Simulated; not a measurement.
A starting guess for Sc:

```yaml
crystal:
  lattice:
    - [3.31000, 0.00000, 0.00000]
    - [-1.65500, 2.86654, 0.00000]
    - [0.00000, 0.00000, 5.27614]
  atoms:
    - { symbol: Sc, position: [0.33333, 0.66667, 0.75000] }
    - { symbol: Sc, position: [0.66667, 0.33333, 0.25000] }
```

Problem. What pressure does DFT-PBEsol with PAW potentials find here?

Solution. -2.9 GPa.

Problem. Cell and atoms are relaxed under the start's symmetry. What changes?

Solution. The volume shrinks by 5.6 % and the energy changes by -16 meV/atom; space group P6_3/mmc. Structure at the end of this first relaxation, on a coarse k-mesh:
```yaml
crystal:
  lattice:
    - [3.27541, 0.00000, 0.00000]
    - [-1.63770, 2.83659, 0.00000]
    - [0.00000, 0.00000, 5.08579]
  atoms:
    - { symbol: Sc, position: [0.33333, 0.66667, 0.75000] }
    - { symbol: Sc, position: [0.66667, 0.33333, 0.25000] }
```

The cell was relaxed with PBEsol under the symmetry of its start. The run is not spin-polarised.

Potentials: the later of the program's two PAW sets.
